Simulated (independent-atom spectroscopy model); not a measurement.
**Ce₂In₈Ir: ion backscattering**

Material: Ce₂In₈Ir, density 8.681 g/cm³ (from a cell in the Crystallography Open Database). Simulated ion backscattering from a thin film (Rutherford cross sections with L'Ecuyer screening, mean atomic weights, no energy loss or resonances); ideal resolution, and atoms about as light as the ion give no peak.

Input settings:

```yaml
task: "rbs"
elements: ["Ce", "In", "Ir"]
counts: [2, 8, 1]
density: 8.681   # g/cm^3
ion: "He"
ion_energy: 1.0   # MeV
scattering_angle: 170   # deg
```

Conditions: 1 MeV ⁴He ions, scattering angle 170°.

| energy (keV) | assignment | relative intensity | kinematic factor | cross section (b/sr) |
| --- | --- | --- | --- | --- |
| 871 | In | 100.0 | 0.8707 | 12.4 |
| 893 | Ce | 34.9 | 0.8928 | 17.3 |
| 921 | Ir | 30.5 | 0.9207 | 30.2 |

Problem. How do the shares of the listed intensity compare with the atomic fractions?

Solution. In: 60.5 % of the intensity, 72.7 % of the atoms; Ce: 21.1 % of the intensity, 18.2 % of the atoms; Ir: 18.4 % of the intensity, 9.1 % of the atoms. The Rutherford cross section grows roughly as Z².
